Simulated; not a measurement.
A generated cell, not matched to a known phase here, of PtCl₂: I4₁/amd, origin choice 1 (No. 141), tI12, anatase type; a = 5.0898 Å, b = 5.0898 Å, c = 9.8173 Å, α = 90.00°, β = 90.00°, γ = 90.00°; Pt 4b (0.000, 0.000, 0.500); Cl 8e (0.000, 0.000, 0.264). Level of theory: PBEsol (plane waves to 420 eV, PAW, scalar-relativistic). Element references, the lowest calculated here: Pt (Fm-3m), Cl (Cmce); gases are represented by their molecular solids.

Total energies (eV/atom, σ → 0; comparable only within this code, potentials and settings):

| phase | E (eV/atom) |
|---|---|
| PtCl2 (I4₁/amd) | -4835.349 |
| Pt (Fm-3m) | -12383.821 |
| Cl (Cmce) | -1060.812 |

Problem. What is the formation energy of this I4₁/amd form of PtCl2 from the elements?

Solution. E_f = -4835.349 − [1 × (-12383.821) + 2 × (-1060.812)] / 3 = -0.20 eV/atom (-0.6 eV per formula unit).

A lower structure of this composition may exist.

Static energies, no anion corrections, no zero-point energy. Values are rounded to 0.01 eV/atom. Not shown to be the ambient phase of their composition (a lower form may be missing, and a cell relaxed within its start's symmetry can be a saddle point): PtCl2 (I4₁/amd). Spin-orbit coupling is missing from these energies, which matters for elements this heavy. The compounds carry no spin polarisation. The d or f electrons are treated with no Hubbard U.
